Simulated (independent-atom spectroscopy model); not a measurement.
Cs₂ZrF₆: X-ray fluorescence

Material: Cs₂ZrF₆, density 4.388 g/cm³ (from a cell in the Crystallography Open Database). Simulated primary fluorescence of a thick homogeneous sample (Sherman equation, xraylib cascade cross sections); no secondary enhancement or detector response. Only a fixed set of main lines is modelled (Kα, Kβ; from Sc Lℓ, Lη, Lα, Lβ1-4,6,15, Lγ1-3; from Gd Mα and Mβ, which are rough), and Siegbahn partners within 80 eV are merged at their weighted mean. Lines under 1 keV or 0.3 % are left out.

Input settings:

```yaml
task: "xrf"
elements: ["Cs", "Zr", "F"]
counts: [2, 1, 6]
density: 4.388   # g/cm^3
photon_energy: 17.479   # keV
incidence_angle: 45   # deg
take_off_angle: 45   # deg
```

Conditions: 17.479 keV photons, incidence 45°, take-off 45° from the surface.

```
energy (keV)  assignment  relative intensity  depth (μm)
       2.042    Zr Lα1,2                 1.5         1.0
       2.124      Zr Lβ1                0.76         1.1
       2.196    Zr Lβ3,4                0.32         1.2
       3.795       Cs Lℓ                 2.9         3.2
       4.142       Cs Lη                 1.5         3.9
       4.285    Cs Lα1,2               100.0         4.2
       4.620      Cs Lβ1                70.0         5.1
       4.690    Cs Lβ3,4                44.1         5.2
       4.781      Cs Lβ6                 1.1         5.5
       4.935   Cs Lβ2,15                21.3         5.9
       5.281      Cs Lγ1                 7.7         3.6
       5.549    Cs Lγ2,3                 6.0         3.2
```

The depth is the 1/e sampling depth of each line in this geometry.

No peak is listed for F: its lines are not excited, lie outside the range or fall under the cut.
